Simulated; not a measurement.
The layers that confine heat around a phase-change memory cell, and thermal barrier coatings, want the lowest attainable thermal conductivity.

The yardstick is MgO. High-temperature limit of the Cahill–Pohl model. A layer 5 nm thick carries 3 GW/m².

Computed with a plane-wave PAW program. v_l, v_t, Young's modulus: PBE, elastic tensor, Hill average; volume per atom: PBE, relaxed cell; gap: PBE.

Runs started from generated or typed cells of the structure named: MgO; ZnS; 3C-SiC. Spin–orbit coupling is left out unless named.

Working rules: κ_min = k_B n^(2/3)(v_l + 2v_t)/2.48 = 0.5567 (v_l + 2v_t)/V^(2/3); drop = flux × thickness/κ_min; relative value = κ_min/κ_min,ref.

| crystal | v_l (km/s) | v_t (km/s) | V (Å³/atom) | Young's modulus (GPa) | E_g (eV) | κ_min (W/(m·K)) | temperature drop (K) | κ_min (relative) |
|---|---|---|---|---|---|---|---|---|
| MgO (rock salt), reference | 9.36 | 5.80 | 9.62 | 278 | 4.46 | 2.580 | 5.8 | 1.00 |
| ZnS (wurtzite) | 5.30 | 2.86 | 20.18 | 84.8 | 2.08 | [?] | [?] | [?] |
| sapphire (α-Al2O3) | 10.48 | 6.14 | 8.76 | 361 | 5.85 | [?] | [?] | [?] |
| 3C-SiC | 12.06 | 7.66 | 10.50 | 432 | 1.37 | 3.179 | 4.7 | 1.23 |

**Question.** Some entries are withheld; supply them.

**Answer.** 
- ZnS: κ_min = 0.5567 × (5.30 + 2 × 2.86)/20.18^(2/3) = 0.828 W/(m·K); temperature drop: 3 GW/m² × 5 nm/0.828 = 18 K; relative κ_min: 0.828/2.580 = 0.32.
- sapphire: κ_min = 0.5567 × (10.48 + 2 × 6.14)/8.76^(2/3) = 2.982 W/(m·K); temperature drop: 3 GW/m² × 5 nm/2.982 = 5.0 K; relative κ_min: 2.982/2.580 = 1.16.

In order of relative κ_min, lowest first: ZnS (0.32 ± 0.014), MgO (1.00 ± 0.044), sapphire (1.16 ± 0.051) ≈ 3C-SiC (1.23 ± 0.055). The ± follows from allowances picked for this note (v_l 5 %, v_t 5 %, volume per atom 4 %), carried to first order and added in quadrature, each row's own inputs moving alone; ≈ joins neighbours closer than their two ± added in quadrature. At the edge of that rule, so that a last digit could turn the call: sapphire and 3C-SiC. 1 of the 3 others clearly beat the reference on this figure.

κ_min estimates the floor for disordered forms near or above the Debye temperature; it is no prediction for the crystal, which as a rule conducts more, and far more where bonds are stiff. Only crystals with gaps over 1.2 eV at this level were drawn, so that electrons carry little heat when undoped. Where several phases of a formula are at hand, those over 0.1 eV/atom above the lowest were not drawn (by r²SCAN where it compared them, else by the largest value; a layered or molecular lowest phase counts only with a dispersion term); other phases could lie lower still. Crystals of Pb, Bi, Tl or Hg, those whose gap spin–orbit coupling moves by over 0.3 eV, and those of Te, I or Sb with no such test at hand were not drawn. Rows are perfect crystals in the structures named, stable or not; films, defects and interfaces will differ. The rows are a sample and no shortlist: familiar crystals first, some related and some not, whatever their agreement with measurement; tables with many equal figures were not kept. Limits of the draw: no hydrogen; for moduli and speeds, an anisotropy index under 2.5, no layered crystals; no unfamiliar magnets, and cubic perovskites only if shown or known to be stable. As a rule kept out of such tables: 4f compounds, open-shell compounds run without a Hubbard term, cells found unstable in the tests at hand, cells close to a higher symmetry, and runs set to a pressure or over 12 % in volume from the crystal's fullest run.
